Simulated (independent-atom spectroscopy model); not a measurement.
Model calculation of the refractive index n = 1 − δ + i β from Henke atomic scattering factors, independent atoms; the tables cover 30 eV to 30 keV.

The intended calculation: Ce₂C₂Cl, density 5.753 g/cm³, photon energy 676.8 eV.

Question: This was typed. What does the program do?

```yaml
formula: Ce2C2Cl
density: 5.753   # g/cm3
photon_energy: 100000   # eV
```

Answer: It refuses the input: photon energy outside the tables. The typed 100000 eV is above 30 keV. The sound input gives δ = 1.106e-03 and β = 3.573e-04.
